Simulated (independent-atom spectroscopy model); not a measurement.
**Nb₃NiSe₆: X-ray fluorescence**

Material: Nb₃NiSe₆, density 6.715 g/cm³ (from a DFT-relaxed cell). Calculated with the Sherman equation for a thick sample under monochromatic light: primary fluorescence only, ideal detector. Only a fixed set of main lines is modelled (Kα, Kβ; from Sc Lℓ, Lη, Lα, Lβ1-4,6,15, Lγ1-3; from Gd Mα and Mβ, which are rough), and Siegbahn partners within 80 eV are merged at their weighted mean. Lines under 1 keV or 0.3 % are left out.

Conditions: 17.479 keV photons, incidence 45°, take-off 45° from the surface.

```tsv
energy (keV)	assignment	relative intensity	depth (μm)
7.472	Ni Kα1,2	3.5	6.1
8.265	Ni Kβ1,3	0.58	7.4
11.208	Se Kα1,2	100.0	11
12.494	Se Kβ1,3	17.2	12
12.652	Se Kβ2	0.96	12
```

The depth is the 1/e sampling depth of each line in this geometry.

No peak is listed for Nb: its lines are not excited, lie outside the range or fall under the cut.
